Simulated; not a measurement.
input.yaml:

```yaml
crystal:
  lattice:
    - [-2.0177984781, 2.0177984781, 3.3797907539]
    - [2.0177984781, -2.0177984781, 3.3797907539]
    - [2.0177984781, 2.0177984781, -3.3797907539]
  atoms:
    - { symbol: Ac, position: [0.0, 0.0, 0.0] }
    - { symbol: C, position: [0.4043199488, 0.4043199488, 0.0] }
    - { symbol: C, position: [0.5956800512, 0.5956800512, 0.0] }
basis:
  ecutwfc: 600
  ecutrho_ratio: 5
kpoints:
  mp_grid: { grid: [12, 12, 12] }
hamiltonian:
  xc: pbesol
scf:
  occupations: { method: gaussian, width: 0.05 }
output:
  forces: true
  stress: true
  eigenvalues: true
relax:
  f_tol: 0.01
  max_steps: 40
  cell: { stress_tol: 0.1, fix: [volume] }
```

Launched as:
```sh
dft run input.yaml --threads 4 --pin off --max-ram 4096MiB --backend cpu --events-out ev --progress --plain --runs-dir out
```

This is a trial structure made by placing the elements on a prototype's sites, so it needn't be the stable form.

Problem. What will the run give?

Solution. Energy lowered by 0.0 meV/atom, pressure -0.1 GPa, gap on the mesh zero (metallic) (PBEsol, scalar-relativistic).

Problem. About how long does the run take on 4 threads of Intel(R) Xeon(R) Platinum 8259CL CPU @ 2.50GHz (Skylake/Cascade Lake), with other jobs on the host, and how much memory does it need?

Solution. About 26 s, with a peak of 0.81 GiB.

The output:

```
Pseudopotentials: kind: paw
Pseudopotential: Ac, paw, valence charge 21, recommended cutoff 590 eV (normal), Ac.paw
Pseudopotential: C, paw, valence charge 4, recommended cutoff 420 eV (normal), C.paw
Crystal: 3 atoms, lattice volume = 55.043 Å³
Basis set: ecut = 600 eV, 1825 PW (Γ), exchange–correlation on 80×80×80 points (8 copies of the dense FFT grid, shifted against one another)
Bands: 19, of which v1, the nominal top of the filled ones, is band 15 counted from 1 (14 counted from 0)
Symmetry: 16 space group operations
Space group: I4/mmm (ITA 139), of the structure as read, at distance tolerance 3.8e-5 Å
k-points: 163 of 1728
Initial density: superposition of atomic densities (chi_scale 0.1, normalization cell, long waves kept (reshape's long-wave potential 0.00 eV rms))
Initial wavefunctions: pseudopotential atomic-orbital guess
Functional: x = pbesol(κ = 0.804, μ = 0.12346), c = pbesol(β = 0.046)
```

```
SCF iter   1: F=—  HF=-16352.603684 eV  |F-HF|=—  |Δ(HF+E_count)|=         —  Δρ=6.68e-2  dr2=2.31e0
SCF iter   2: F=—  HF=-16352.118780 eV  |F-HF|=—  |Δ(HF+E_count)|=   4.85e-1  Δρ=3.59e-2  dr2=6.39e-1
SCF iter   3: F=—  HF=-16351.915986 eV  |F-HF|=—  |Δ(HF+E_count)|=   2.03e-1  Δρ=6.12e-3  dr2=2.61e-2
SCF iter   4: F=—  HF=-16351.912095 eV  |F-HF|=—  |Δ(HF+E_count)|=   3.89e-3  Δρ=1.53e-3  dr2=1.93e-3
SCF iter   5: F=—  HF=-16351.912156 eV  |F-HF|=—  |Δ(HF+E_count)|=   6.12e-5  Δρ=3.91e-4  dr2=6.97e-5
SCF iter   6: F=—  HF=-16351.912171 eV  |F-HF|=—  |Δ(HF+E_count)|=   1.47e-5  Δρ=7.51e-5  dr2=2.40e-6
SCF iter   7: F=—  HF=-16351.912172 eV  |F-HF|=—  |Δ(HF+E_count)|=   9.37e-7  Δρ=1.38e-5  dr2=1.03e-7
SCF iter   8: F=-16351.912172 eV  HF=-16351.912172 eV  |F-HF|=1.25e-9  |Δ(HF+E_count)|=   2.93e-8  Δρ=3.39e-6  dr2=9.42e-9
SCF 1 converged in 8 iterations: F = -16351.912172 eV  dr2 = 9.42e-9
relax step   1: F+E_penalty+E_count = -16351.91217193 eV  Δ(F+E_penalty+E_count) = +0.000e0 eV  max|allowed force component| = 9.702e-2 eV/Å  Δτ_max = 0.0000 Å  P = -0.060 GPa  Ω = 55.043 Å³  fix = [volume]  reactions: volume -0.060 GPa  (8 SCF iters, dr2 threshold 1.00e-7 eV, accepted)
...
SCF 2 converged in 4 iterations: F = -16351.911763 eV  dr2 = 1.85e-7
SCF 3 converged in 7 iterations: F = -16351.912322 eV  dr2 = 1.45e-11
...
SCF iter   1: F=—  HF=-16351.912319 eV  |F-HF|=—  |Δ(HF+E_count)|=         —  Δρ=1.43e-6  dr2=2.45e-10
SCF iter   2: F=—  HF=-16351.912320 eV  |F-HF|=—  |Δ(HF+E_count)|=   7.14e-7  Δρ=7.19e-7  dr2=6.86e-11
SCF iter   3: F=-16351.912320 eV  HF=-16351.912320 eV  |F-HF|=3.64e-12  |Δ(HF+E_count)|=  2.91e-11  Δρ=4.53e-7  dr2=2.89e-11
SCF 4 converged in 3 iterations: F = -16351.912320 eV  dr2 = 2.89e-11
```

```
SCF converged after 3 iterations
Free energy (F): -16351.912320 eV
E sigma→0 (E₀):  -16351.911540 eV
Entropy (-TS):   -0.001560 eV (-0.520 meV/atom)
Fermi energy:    12.428925 eV
--- Forces (eV/Å), atoms counted from 1 ---
  atom   1  Ac     0.00000000     0.00000000     0.00000000
  atom   2  C      0.00000000     0.00000000    -0.00871549
  atom   3  C      0.00000000     0.00000000     0.00871549
--- Stress (GPa, compression-positive) ---
       -0.116049       0.000000       0.000000
        0.000000      -0.116049       0.000000
        0.000000       0.000000      -0.079358
  P = ⅓ Tr σ = -0.1038 GPa (-1.038 kbar)
--- Band table (eV; the first three rows and the last of 163) ---
  k-point 0: bands = ["-61.4375", "-61.4332", "-61.3859", "-61.3859", "-61.3744", "-22.3933", "-2.3827", "-1.9676", "-1.9676", "-1.8365", "7.2215", "7.4622", "9.0793", "9.0793", "12.4135", "12.4135", "13.1071", "14.8298", "15.9232"]
  k-point 1: bands = ["-61.4374", "-61.4332", "-61.3859", "-61.3859", "-61.3744", "-22.3877", "-2.8335", "-2.0117", "-1.8561", "-1.4656", "7.1833", "7.4524", "8.7402", "9.0682", "12.1505", "12.7024", "13.4008", "15.1959", "16.2622"]
  k-point 2: bands = ["-61.4374", "-61.4332", "-61.3859", "-61.3859", "-61.3744", "-22.3724", "-3.2746", "-2.1299", "-1.9102", "-0.9640", "7.1203", "7.3606", "8.3486", "9.0715", "11.5961", "13.4791", "14.2014", "15.6826", "17.0039"]
  k-point 162: bands = ["-61.4375", "-61.4332", "-61.3859", "-61.3859", "-61.3744", "-22.3533", "-2.8152", "-2.2811", "-2.1833", "-2.1833", "7.3773", "9.0487", "9.0487", "9.6349", "11.7261", "16.1655", "16.3505", "16.3505", "17.3260"]
--- Relaxed structure (3 steps of the walk, 2 accepted, 1 SCFs on fresh bases) ---
  F+E_penalty+E_count = -16351.91232009 eV   max|allowed force component| = 8.715e-3 eV/Å   (the final SCF, on the basis selected at the relaxed cell)
  cell:  # Å, volume = 55.0434 Å³
    - [-2.01888, 2.01888, 3.37619]
    - [2.01888, -2.01888, 3.37619]
    - [2.01888, 2.01888, -3.37619]
  atoms:
    - { symbol: Ac, position: [0.00000, 0.00000, 0.00000] }
    - { symbol: C, position: [0.40413, 0.40413, 0.00000] }
    - { symbol: C, position: [0.59587, 0.59587, 0.00000] }
```

Absolute energies hang on the potentials; compare differences alone.

No spin–orbit coupling, a notable omission for heavy elements. The cell is a metal with an odd number of electrons, and spin polarisation wasn't tried.
